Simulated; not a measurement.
**CaEu2Se3O12: frames of a relaxation, 4 Eu, 2 Ca on the 6 sites of Eu, cell and atoms relaxed**

Computed with a plane-wave PAW code (scalar-relativistic, PAW set soft_2): PBE+U (Eu 7 eV), collinear spin, 420 eV cutoff, k-mesh 2×2×2.

Positions in Å and forces in eV/Å; free energies count from the last frame, each frame in a plane-wave basis chosen at its own cell.

```
36
Lattice="0.000 0.000 8.143 0.000 8.863 0.000 -8.663 -4.432 0.000" Properties=species:S:1:pos:R:3:forces:R:3 pbc="T T T" step=1 dE=1.663eV
Ca   -0.007    0.024    0.003   -0.026   -0.208   -0.067
Eu   -5.817    0.027    0.011    0.181   -0.077   -0.179
Eu   -2.865    4.446    0.017   -0.167   -0.155    0.046
Eu    0.016    0.018    4.109    0.062    0.083   -0.134
Eu   -5.766    0.007    4.095   -0.126   -0.165   -0.055
Ca   -2.877    4.432    4.064   -0.021   -0.039   -0.228
O    -4.245    0.191    6.110   -0.202   -0.117   -0.150
O    -1.345    4.654    6.109   -3.324   -2.245   -0.358
O    -7.092    4.588    6.135   -0.617   -0.265    0.345
O    -4.270   -0.196    2.029    0.197   -0.109    0.139
O    -1.352    4.255    2.048   -0.538    0.429   -0.028
O    -7.140    4.233    2.074   -0.677    0.584   -0.542
O    -2.926    6.791    0.660    0.125    0.337    0.139
O    -8.680   -2.021    0.702    0.026   -2.785   -4.331
O    -5.795    2.425    0.676    0.058   -0.649   -1.395
O    -2.859    6.853    3.373    0.013   -2.447    3.425
O    -8.694   -2.013    3.418    0.057    0.287   -0.669
O    -5.810    2.380    3.395    0.205   -0.220    0.772
O    -2.856    2.032    4.748   -0.135    1.910   -2.511
O     0.049    6.442    4.766   -0.370    1.161   -1.966
O    -5.753   -2.424    4.722   -0.008    0.058   -0.271
O    -2.857    2.020    7.497   -0.116    0.064   -0.151
O    -0.008    6.494    7.483   -0.167    0.024    0.212
O    -5.762   -2.408    7.492    0.068    0.153    0.403
O    -1.542   -0.181    2.038    0.581    0.178   -0.438
O    -7.277   -0.215    2.072    0.284    0.384   -0.534
O    -4.380    4.243    2.031   -0.066   -0.146    0.565
O    -1.516    0.202    6.103    0.346   -0.215    0.256
O    -7.279    0.195    6.066   -0.982    0.194    0.544
O    -4.419    4.648    6.093    2.972   -1.911   -0.299
Se   -2.892   -1.166    2.050   -0.425    1.721   -3.431
Se    0.011    3.292    1.978   -0.309    1.209    5.915
Se   -5.779    3.286    2.039    0.546    0.742    0.612
Se   -2.892    1.163    6.075    0.461   -1.052    3.033
Se   -0.053    5.569    6.102    4.589    1.393    1.472
Se   -5.733    5.559    6.115   -2.496    1.892   -0.142
```

```
36
Lattice="0.000 -0.001 8.195 0.162 8.743 -0.001 -8.662 -4.530 0.001" Properties=species:S:1:pos:R:3:forces:R:3 pbc="T T T" step=15 dE=0.003eV
Ca   -0.098    0.061   -0.074   -0.005   -0.007    0.002
Eu   -5.423   -0.284    0.151    0.005   -0.001    0.002
Eu   -2.968    4.448   -0.081    0.006    0.007   -0.006
Eu    0.211   -0.100    4.033   -0.004   -0.006   -0.006
Eu   -6.001    0.079    4.248   -0.004    0.001    0.002
Ca   -2.658    4.245    4.008    0.005    0.006    0.003
O    -4.200    0.199    6.093    0.000    0.002   -0.001
O    -1.346    4.634    6.110    0.001   -0.001    0.003
O    -7.000    4.424    6.270   -0.002    0.003    0.001
O    -4.135   -0.110    2.488   -0.008    0.007    0.002
O    -1.317    4.195    1.948   -0.003   -0.002    0.000
O    -6.970    4.242    1.691    0.001    0.004    0.001
O    -3.068    6.865    0.771   -0.002    0.000    0.000
O    -8.646   -2.243    0.585    0.003    0.001    0.001
O    -5.494    2.206    0.670    0.004   -0.001   -0.001
O    -2.537    6.553    3.512    0.000   -0.001    0.001
O    -8.719   -2.181    3.393   -0.001   -0.004    0.004
O    -6.048    2.483    3.413    0.003    0.000    0.000
O    -2.798    2.029    4.686   -0.002    0.000    0.000
O     0.457    6.210    4.864    0.001    0.000    0.002
O    -5.989   -2.427    4.764   -0.005    0.001   -0.002
O    -2.757    1.987    7.496    0.000    0.004    0.002
O    -0.098    6.502    7.604    0.000    0.002    0.002
O    -5.376   -2.683    7.500   -0.004    0.000    0.000
O    -1.412   -0.330    2.032    0.003    0.002    0.003
O    -7.221   -0.428    1.997    0.000   -0.003   -0.002
O    -4.254    4.084    2.150    0.003   -0.001    0.001
O    -1.440    0.154    6.070    0.004    0.002   -0.002
O    -7.287   -0.085    6.580    0.009   -0.008    0.003
O    -4.290    4.312    5.770   -0.003   -0.003    0.001
Se   -2.857   -1.161    2.230    0.002   -0.008   -0.007
Se    0.030    3.187    1.968   -0.001    0.005   -0.002
Se   -5.676    3.212    1.965   -0.008   -0.001    0.001
Se   -2.806    1.138    6.076    0.000   -0.005    0.004
Se    0.086    5.483    6.317   -0.005    0.007   -0.011
Se   -5.596    5.319    6.059    0.010   -0.002   -0.002
```

```
36
Lattice="0.000 -0.001 8.207 0.194 8.724 -0.001 -8.665 -4.552 0.001" Properties=species:S:1:pos:R:3:forces:R:3 pbc="T T T" step=18 dE=0.000eV
Ca   -0.098    0.062   -0.072    0.000   -0.007   -0.003
Eu   -5.416   -0.309    0.157   -0.001    0.003   -0.002
Eu   -2.942    4.433   -0.088    0.001    0.000    0.000
Eu    0.212   -0.096    4.038    0.000    0.000    0.000
Eu   -5.985    0.062    4.260    0.004   -0.004   -0.003
Ca   -2.627    4.215    4.010    0.002    0.008   -0.005
O    -4.194    0.183    6.114    0.002    0.002   -0.003
O    -1.325    4.623    6.112   -0.001    0.000   -0.001
O    -6.973    4.392    6.280   -0.001   -0.001    0.004
O    -4.126   -0.107    2.493   -0.003    0.000    0.001
O    -1.296    4.211    1.941   -0.004    0.000    0.005
O    -6.937    4.227    1.693   -0.006    0.000   -0.003
O    -3.045    6.840    0.778    0.001    0.000   -0.003
O    -8.643   -2.262    0.586    0.001   -0.001    0.000
O    -5.487    2.180    0.669   -0.003   -0.001    0.003
O    -2.515    6.528    3.520   -0.002   -0.002    0.002
O    -8.743   -2.201    3.396   -0.003    0.004   -0.001
O    -6.032    2.461    3.413   -0.002   -0.001    0.003
O    -2.790    2.002    4.695    0.000    0.000    0.001
O     0.488    6.200    4.876   -0.001    0.000   -0.004
O    -5.996   -2.446    4.766    0.000    0.000    0.002
O    -2.736    1.970    7.507    0.002   -0.002    0.000
O    -0.076    6.484    7.616    0.001    0.002    0.002
O    -5.372   -2.700    7.502    0.002    0.001    0.001
O    -1.406   -0.349    2.036    0.002    0.001   -0.002
O    -7.204   -0.468    2.012   -0.001   -0.003   -0.001
O    -4.221    4.044    2.147    0.002   -0.001    0.004
O    -1.434    0.131    6.080    0.003    0.002    0.004
O    -7.272   -0.125    6.590    0.002   -0.001    0.001
O    -4.265    4.273    5.770    0.006   -0.001   -0.003
Se   -2.856   -1.169    2.236    0.000    0.000    0.009
Se    0.039    3.188    1.970    0.000    0.004   -0.003
Se   -5.652    3.187    1.964    0.005    0.003   -0.008
Se   -2.797    1.118    6.089   -0.002   -0.004    0.000
Se    0.108    5.469    6.325    0.000   -0.001    0.007
Se   -5.567    5.283    6.063   -0.008    0.000   -0.007
```

Caveats: open f or d shells may hold a state above the lowest.

Timing: the PBE+U cell relaxation behind this (36 atoms in its input) took 13 min of wall time on 8 threads of Arm Neoverse V1, with a peak memory of 5.3 GiB. Command: `dft run input.yaml --threads 8 --pin off --max-ram 14336MiB --backend cpu --events-out ev --progress --plain --runs-dir out`. The host was shared with other jobs. The program was a development build.
